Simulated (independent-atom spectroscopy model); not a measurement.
# X-ray reflectivity of MoS₂ / SrTiO₃

Calculated: specular X-ray reflectivity by Parratt recursion with Névot-Croce roughness and Henke factors; no beam divergence or background; θ is the grazing angle of incidence, not 2θ. Photon energy 8047.8 eV; layers from the top.

```csv
layer,density (g/cm³),thickness (nm),roughness of its top (nm)
MoS₂,4.54,42.3,0.97
SrTiO₃,5.12,substrate,0.61
```

(θ (°), log₁₀ R): (0.070, -0.01), (0.090, -0.01), (0.110, -0.02), (0.130, -0.02), (0.150, -0.03), (0.170, -0.03), (0.190, -0.04), (0.210, -0.05), (0.230, -0.06), (0.250, -0.07), (0.270, -0.10), (0.290, -0.17), (0.310, -0.55), (0.330, -0.89), (0.350, -1.05), (0.370, -1.17), (0.390, -1.49), (0.410, -1.58), (0.430, -1.60), (0.450, -1.79), (0.470, -2.03), (0.490, -2.04), (0.510, -2.04), (0.530, -2.20), (0.550, -2.43), (0.570, -2.47), (0.590, -2.44), (0.610, -2.52), (0.630, -2.73), (0.650, -2.87), (0.670, -2.83), (0.690, -2.82), (0.710, -2.96), (0.730, -3.17), (0.750, -3.25), (0.770, -3.18), (0.790, -3.20), (0.810, -3.35), (0.830, -3.57), (0.850, -3.61)

The reflectivity stays below one half from 0.31° on. Away from its ends the grid shows 3 minima deeper than 0.02 in log₁₀ R, and log₁₀ R is -3.6 at 0.85°.
